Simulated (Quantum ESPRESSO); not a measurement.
NaBH₄, space group P-42₁c (No. 114):

```
NaBH4
1.0
    4.31908     0.00000     0.00000
    0.00000     4.31908     0.00000
    0.00000     0.00000     5.68285
Na B H
2 2 8
Direct
  0.50000   0.50000   0.50000
  0.00000   0.00000   0.00000
  0.50000   0.50000   0.00000
  0.00000   0.00000   0.50000
  0.99186   0.23266   0.37740
  0.23266   0.00814   0.62260
  0.00814   0.76734   0.37740
  0.76734   0.99186   0.62260
  0.49186   0.26734   0.12260
  0.73266   0.49186   0.87740
  0.50814   0.73266   0.12260
  0.26734   0.50814   0.87740
```
The cell was made here from a computed Materials Project entry: strained by -2 % along the unique axis and by +1 % across it, atoms relaxed (PBE without dispersion, pw.x of a modified build of Quantum ESPRESSO, symmetry kept). The parent is NaBH4 in P-42₁c; whether this form has been observed was not checked. Stability against distortions was not tested.

```json
[
 {"site": "Na", "Wyckoff letter": "a", "site symmetry": "-4"},
 {"site": "B", "Wyckoff letter": "b", "site symmetry": "-4"},
 {"site": "H", "Wyckoff letter": "e", "site symmetry": "1"}
]
```

Cores are frozen. Against all-electron runs on small test molecules, this scheme's |Vzz| missed by −3 to +1 % on H. Na had no test against all-electron runs.

Question: Where does symmetry force the field gradient to vanish or to be axial, and what does a PBE PAW density (pw.x of Quantum ESPRESSO, JTH datasets) with the all-electron reconstruction of Petrilli and co-workers give?

Answer: 
```csv
site,by symmetry,Vzz (a.u.),η_Q
Na,"axial, η = 0 (an axis of order 3 or more)",-0.066,0.00
B,"axial, η = 0 (an axis of order 3 or more)",under 0.02,–
H,η is free,0.178,0.03
```
